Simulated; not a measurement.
Level of theory: DFT, PBEsol, scalar-relativistic, no spin polarisation; plane waves to 600 eV with PAW datasets, 8×8×8 k-mesh, Gaussian smearing of 0.05 eV. The datasets are the program's generated set soft_2.

A compound XAs has these computed properties.

```json
{"Space group": "Fm-3m (No. 225) at a tolerance of 0.01 Å", "Conventional cell": "a = 6.354 Å, b = 6.354 Å, c = 6.354 Å, α = 90.00°, β = 90.00°, γ = 90.00°", "Volume": "32.07 Å³/atom", "Band gap": "zero (semimetal)", "Density of states at the Fermi level": "about 0.02 states/(eV·atom) (so small a value isn't resolved on this mesh)", "f electrons (orthogonalised atomic orbitals)": "X 0.42", "Formation energy from the elements (0 K, uncorrected)": "-1.45 eV/atom", "Bulk modulus (Birch–Murnaghan)": "66 GPa", "Pressure derivative B0′": "4.4"}
```

Sites: X on 4b, As on 4a.

Problem. Which element is X?
A. Th
B. Ac
C. Pa
D. Ra

Solution. B. X is Ac, so the compound is AcAs.

This is a trial structure made by placing the elements on a prototype's sites, so it needn't be the stable form.

These numbers lack spin–orbit coupling.

Wall-clock times with 2 atoms in the input, where recorded: PBEsol fixed-volume relaxation (4 runs), 5.5 to 6.3 s each; PBEsol single point, 11 s. They ran on 4 threads of Arm Neoverse V2. The times give a sense of scale, and aren't a controlled comparison. The hosts were shared, and the program was a development build.
